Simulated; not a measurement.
Li2CO3:
```cif
data_C4Li8O12
_chemical_formula_sum 'Li8 C4 O12'
_space_group_name_H-M_alt 'C2/c'
_space_group_IT_number 15
_space_group_name_Hall '-C 2yc'
_cell_length_a 8.30598
_cell_length_b 4.91469
_cell_length_c 5.90308
_cell_angle_alpha 90.000
_cell_angle_beta 116.132
_cell_angle_gamma 90.000
loop_
_atom_site_label
_atom_site_type_symbol
_atom_site_symmetry_multiplicity
_atom_site_Wyckoff_symbol
_atom_site_fract_x
_atom_site_fract_y
_atom_site_fract_z
_atom_site_occupancy
Li1 Li 8 f 0.30579 0.05835 0.17281 1
C1 C 4 e 0.00000 0.07010 0.25000 1
O1 O 4 e 0.00000 0.32819 0.25000 1
O2 O 8 f 0.35299 0.43802 0.19160 1
```
(The calculation used a cell of 12 atoms; values per cell refer to that cell.)

Relaxed at zero pressure with plane-wave PAW LDA.

### Question
The volume is lowered by 3 % and shape and atoms relax at that volume. What pressure results, and how do the axes share the change?

### Answer
1.3 GPa; a 0.8 %, b -0.2 %, c -1.9 %; the energy rises by 1 meV/atom.

### Question
The gap sampled on the k-mesh is 4.99 eV before. And after?

### Answer
5.01 eV.

### Question
Give the new structure.

### Answer

Space group C2/c (No. 15); a = 8.371 Å, b = 4.904 Å, c = 5.791 Å, α = 90.00°, β = 118.02°, γ = 90.00°

| atom | site | symmetry | x | y | z |
|---|---|---|---|---|---|
| Li | 8f | 1 | 0.3086 | 0.0642 | 0.1835 |
| C | 4e | 2 | 0.0000 | 0.0746 | 0.2500 |
| O | 4e | 2 | 0.0000 | 0.3333 | 0.2500 |
| O | 8f | 1 | 0.3537 | 0.4422 | 0.1951 |

The phase is kept; no other phase was compared at this pressure.

The first step of the workflow began from a Materials Project structure, measured or hypothetical; the Crystallography Open Database files this formula in space group No. 15, but the cells were not matched. Its standing as an ambient phase is unchecked. Symmetry was held in the LDA relaxation; its stability against distortions is not shown here.

Potentials: the later of the program's two PAW sets.
